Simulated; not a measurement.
MgTe (NiAs type, P6_3/mmc), the unnamed program at the PBEsol level (PAW), all energies at zero smearing, with the estimated change up to a 700 eV cutoff added, with one set of potentials and settings (totals compare only within such a set). Cell of 4 atoms (2 Mg, 2 Te): -17630.506 eV.

| element | reference phase | E (eV/atom) |
|---|---|---|
| Mg | P6_3/mmc, 2 atoms in the cell | -1912.0511 |
| Te | P3_121, 3 atoms in the cell | -6901.5142 |

Formation energy per atom, worked out: (-17630.506 − 2×(-1912.0511) − 2×(-6901.5142))/4 = -0.844 eV/atom (-81 kJ per mol of atoms), at 0 K, without zero-point energy or fitted corrections.

The first step of the workflow began from a Materials Project structure, measured or hypothetical; the Crystallography Open Database copy checked does not list it. COD files the formula under space group No. 186. Its standing as an ambient phase is unchecked. The PBEsol relaxation kept the symmetry of its start; whether a distortion lowers the energy is not shown. The references are the lowest solids computed at this level, not always the standard phases. Spin–orbit coupling is left out wherever it is not named.

Potentials: the later of the program's two PAW sets.
